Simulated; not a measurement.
Clean, relaxed (101) surface of Sn, space group I4/mmm (No. 139) (top face towards +c; atoms held fixed, by place in the list: 1):

```xyz
3
Lattice="3.2347 0.0000 0.0000 -1.6173 3.0060 0.0000 0.0000 0.0000 22.4532" Properties=species:S:1:pos:R:3 pbc="T T T"
Sn    0.0000    1.7403    8.5000
Sn    1.6173    0.6422   11.0740
Sn    1.6173    2.5467   13.6486
```

Method: DFT PBEsol, scalar-relativistic, plane waves, PAW. Settings: cutoff 420 eV, Γ-centred mesh 10×10×1 on the computed 3-atom cell, Gaussian smearing of 0.10 eV; no spin polarisation. A dipole correction removes the field between periodic images along c.

C (atom) is adsorbed on the top face, one adsorbate per 9.7 Å², and relaxed from 3 starting sites (fractions of a and b). E_ads counts from the clean slab and the free adsorbate (spin-polarised where it has unpaired electrons); negative means bound. Heights count from the highest slab atom after relaxation. Δφ is the top face's. Δp counts per cell along +c. Bonded neighbours lie within 1.25 times the sum of covalent radii (1.35 for H) and, on that scale, within 12 % of the closest. With the adsorbate the cell is lengthened along c to keep the vacuum.

| start | ends at | E_ads (eV) | height (Å) | shortest contact | Δφ (eV) | Δp (e·Å) |
| --- | --- | --- | --- | --- | --- | --- |
| top (Sn) at (0.92, 0.85) | (0.30, 0.60), 3 bonded neighbours (Sn), largest slab move 0.6 Å | -5.41 | 0.47 | C–Sn 1.99 Å | +1.54 | -0.063 |
| hollow (Sn-Sn-Sn) at (0.26, 0.51) | (0.30, 0.59), 3 bonded neighbours (Sn), largest slab move 0.6 Å | -5.41 | 0.47 | C–Sn 1.99 Å | +1.54 | -0.063 |
| bridge (Sn-Sn) at (0.42, 0.85) | (0.29, 0.58), 3 bonded neighbours (Sn), largest slab move 0.6 Å | -5.41 | 0.47 | C–Sn 1.99 Å | +1.54 | -0.063 |


Each end is the local minimum or symmetric point that its start leads to. The slab is only 5.5 Å thick, so the energies aren't converged with thickness.

For at least one of the starts the bottom face's work function also shifts by over 0.1 eV: the slab is too thin to screen the adsorbate, so the work functions aren't converged with thickness.

The reference crystal is a form of Sn, which isn't its usual structure.

Wall-clock times, where recorded: PBEsol cell relaxation, 20 s on one thread; PBEsol single point, 86 s on 4 threads; PBEsol relaxation (4 runs, 3 to 4 atoms), 2.3 to 8.5 min each on one thread. They ran on various Arm Neoverse and Intel Xeon processors (where recorded). Launch command of the longest: `dft run input.yaml --threads 1 --pin off --max-ram 2560MiB --backend cpu --events-out ev --progress --plain --runs-dir out`. Each time covers all that its run computed. Some hosts were shared with other jobs. The program was a development build.
